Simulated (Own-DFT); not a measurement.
# How strain changes the stress of 4H SiC, 72 atoms (C36Si36)

Calculated results; nothing here was measured. The program, named Own-DFT, is a retired in-house plane-wave density functional code that no person has reviewed. Each row is one single-point run on a periodic cell that was not relaxed, without spin or spin-orbit coupling.

Settings of every run: PBE; PseudoDojo norm-conserving scalar-relativistic files; cutoff 42 hartree; 4 x 4 x 3 k mesh centred on Gamma; Fermi-Dirac smearing of 0.1 eV.

Known limits: forces on such cells passed a denser k mesh, each cell not checked; stress not checked against mesh or cutoff.

Unstrained cell vectors in Å: (9.248, 0.000, 0.000); (-4.624, 8.009, 0.000); (0.000, 0.000, 10.068). The unstrained cell has measured lattice constants (interpolated for alloys), not those of this functional. That, the random moves and any unrelaxed bonds set the pressure at no strain. Each run strains this cell uniformly, with the atoms carried along. Every atom was also moved at random, by a Gaussian of width 0.05 Å on each axis. Strain is the symmetric tensor, in per cent. Stress is positive in tension, and the pressure is minus a third of its trace.

| run | e_xx (%) | e_yy (%) | e_zz (%) | e_yz (%) | e_xz (%) | e_xy (%) | s_xx (GPa) | s_yy (GPa) | s_zz (GPa) | s_yz (GPa) | s_xz (GPa) | s_xy (GPa) | P (GPa) | E (meV/atom) |
|---|---|---|---|---|---|---|---|---|---|---|---|---|---|---|
| 1 | 0.53 | 1.24 | -0.69 | 1.25 | 0.36 | -1.19 | -1.58 | 0.99 | -9.04 | 4.61 | 2.24 | -5.83 | 3.21 | 27.6 |
| 2 | -1.54 | -0.93 | 0.63 | 1.39 | -0.23 | -1.12 | -13.82 | -10.69 | -3.74 | 4.67 | -0.58 | -5.36 | 9.42 | 20.4 |
| 3 | 1.15 | 0.77 | -0.25 | -1.35 | -1.44 | 0.83 | 2.08 | 0.65 | -7.02 | -4.66 | -4.33 | 3.25 | 1.43 | 5.9 |
| 4 | -0.77 | -1.43 | -0.36 | -1.98 | 1.94 | -1.43 | -11.45 | -14.83 | -9.14 | -6.28 | 7.86 | -7.07 | 11.81 | 41.9 |
| 5 | -0.57 | 0.16 | -0.76 | -0.61 | -1.00 | -0.41 | -7.88 | -3.16 | -11.82 | -2.27 | -2.75 | -1.56 | 7.62 | 7.8 |
| 6 | 0.20 | -1.93 | 1.30 | -1.55 | 1.18 | -0.42 | -4.49 | -14.91 | 1.23 | -4.36 | 3.51 | -3.31 | 6.06 | 10.7 |
| 7 | -0.61 | 0.95 | -1.95 | -0.23 | 1.43 | -0.60 | -8.40 | -1.04 | -19.77 | 0.28 | 5.45 | -2.81 | 9.74 | 51.9 |
| 8 | 1.05 | 0.26 | 1.71 | -0.86 | 0.03 | 1.36 | 0.83 | -1.29 | 5.05 | -2.31 | -0.26 | 6.86 | -1.53 | 0.0 |
| 9 | 1.01 | 0.75 | -0.75 | -0.91 | -1.12 | 0.72 | -0.65 | -0.17 | -9.00 | -3.15 | -3.39 | 4.33 | 3.28 | 22.9 |
| 10 | 1.96 | -0.16 | 0.49 | -0.12 | -0.32 | 1.66 | 4.11 | -3.81 | -3.27 | -0.29 | -1.73 | 7.65 | 0.99 | 41.4 |
| 11 | 0.43 | 0.88 | 0.96 | -1.56 | 1.89 | -0.44 | -1.26 | 0.50 | 1.07 | -4.72 | 5.76 | -1.96 | -0.10 | 12.6 |
| 12 | 1.99 | 1.68 | 0.83 | 1.80 | -1.81 | 0.69 | 8.00 | 4.20 | -0.91 | 6.28 | -5.29 | 2.81 | -3.76 | 38.9 |
| 13 | -0.14 | -0.56 | -0.58 | -1.09 | -1.29 | 1.81 | -6.56 | -8.09 | -9.83 | -3.30 | -4.42 | 8.04 | 8.16 | 25.5 |
| 14 | 1.02 | -2.00 | -0.82 | 0.67 | 1.95 | 0.92 | 0.65 | -17.36 | -13.12 | 3.00 | 6.60 | 3.38 | 9.94 | 42.9 |
| 15 | 1.00 | -0.23 | -1.46 | 1.20 | 1.02 | -0.25 | -1.13 | -4.45 | -16.18 | 3.57 | 3.42 | -2.00 | 7.25 | 38.0 |
| 16 | 1.66 | 1.70 | 1.68 | 1.56 | 1.84 | -1.68 | 5.49 | 6.83 | 3.23 | 4.36 | 5.06 | -6.56 | -5.19 | 24.9 |
| 17 | -1.80 | -1.09 | 0.85 | 0.15 | 0.93 | -0.04 | ? | ? | ? | ? | ? | ? | ? | ? |

E is the free energy for each atom above the lowest run shown.

## Worked fit

Each stress component was fitted by least squares to a constant and the strains of the runs shown, as fractions, with shears doubled. Shear strains stay in the fit of a normal stress only where such slopes are resolved. The slopes, in GPa:

```
stress  at no strain  per e_xx  per e_yy  per e_zz  scatter
  s_xx          -5.1  542 ± 28   62 ± 23   37 ± 24     0.97
  s_yy          -4.9   55 ± 33  567 ± 27   42 ± 28     1.15
  s_zz          -6.5   16 ± 31   40 ± 26  629 ± 26     1.07
```

Each shear stress against twice its own strain: yz 166 ± 6, xz 153 ± 8, xy 238 ± 14 GPa. These are stiffnesses along x, y and z of the frame in which the cell vectors are given, which need not be the crystal's axes. The atoms are held to the strained lattice; where symmetry lets them move under strain, relaxing them would lower some slopes. The table should be nearly symmetric about its diagonal, and what it lacks of that shows the noise. A ninth of its sum, 221 ± 5 GPa, estimates the bulk modulus near the mean pressure of these runs, 4.3 GPa, so it lies above the value at zero pressure.

## Withheld run

Question: what normal stresses and pressure should run 17 give?

The fit gives s_xx = -15.2, s_yy = -11.7, s_zz = -1.9 and P = 9.6 GPa. The calculation gave -15.18, -12.17, -1.43 and P = 9.60 GPa.
